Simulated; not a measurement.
With PBEsol in a plane-wave PAW code, WO₃ in the ReO3 type structure (Pm-3m) relaxes to a = 3.800 Å. W has 6 nearest neighbours from 1.90 Å (octahedral); O has 2 nearest neighbours from 1.90 Å (linear). Its formation energy from the elements is -2126 meV/atom, with no fitted shifts.

The Kohn–Sham gap is 0.59 eV (indirect). The valence maximum lies at R and the conduction minimum at Γ. HSE06 on the same cell gives 1.72 eV. Gap from PBEsol with spin–orbit coupling: 0.40 eV.

The bulk modulus is 247 GPa. The relaxed-ion elastic constants in GPa are C11 = 650, C12 = 46.2, C44 = 69.9. The elastic constants imply a Debye temperature near 600 K. Perturbation theory gives ε∞ = 9.20. Born charges are W +13.22, O -4.41 e. The phonon dispersion is unstable, down to 305i cm⁻¹. Without the LO–TO term the highest mode at Γ lies at 570 cm⁻¹.

The first step of the workflow began from a Materials Project structure, measured or hypothetical; the Crystallography Open Database copy checked does not list it. COD files the formula under space group No. 2, 14, 62, 129, 130, 191, so this cell is another polymorph or a model. Its standing as an ambient phase is unchecked. Symmetry was held in the PBEsol relaxation. No spin polarisation was allowed. No Hubbard U is applied. The references are the lowest solids computed at this level, not always the standard phases (solids in place of the gases). Scalar-relativistic: spin–orbit coupling is off unless named, which matters more the heavier the elements.

Potentials: the earlier of the program's two PAW sets. The files were generated under PBE; for other functionals the program regenerates the frozen cores, and for LDA and PBEsol the local potential too.
